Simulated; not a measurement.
One stationary structure of NbN. Level of theory: PBE (plane waves to 420 eV, PAW, scalar-relativistic).

```xyz
4
Lattice="3.6485 0.0000 0.0000 -1.8243 3.1597 0.0000 0.0000 0.0000 4.3599" Properties=species:S:1:pos:R:3 pbc="T T T"
N      1.8243     1.0532     1.0900
N      0.0000     2.1065     3.2699
Nb     0.0000     2.1065     1.0900
Nb     1.8243     1.0532     3.2699
```

Question: Find the space group and the Wyckoff positions (tolerance 0.01 Å).

Answer: Space group P6₃/mmc (No. 194); a = 3.649 Å, b = 3.649 Å, c = 4.360 Å, α = 90.00°, β = 90.00°, γ = 120.00°

| atom | site | symmetry | x | y | z |
|---|---|---|---|---|---|
| N | 2d | -6m2 | 0.6667 | 0.3333 | 0.2500 |
| Nb | 2c | -6m2 | 0.3333 | 0.6667 | 0.2500 |

Question: Give the shortest distances between elements (the closest pairs, up to four, under 3.6 Å).

Answer: N–Nb 2.11 Å; N–N 3.03 Å; Nb–Nb 3.03 Å.

```yaml
volume_per_atom: 12.57 Å³
```

No spin polarisation in the result.

The run could not lose the symmetry of its start.

The first start was generated by a random draw of sites in a space group. A measured structure of NbN has the same space group, P6₃/mmc (No. 194); the sites were not compared with it. Another known form has space group No. 225.
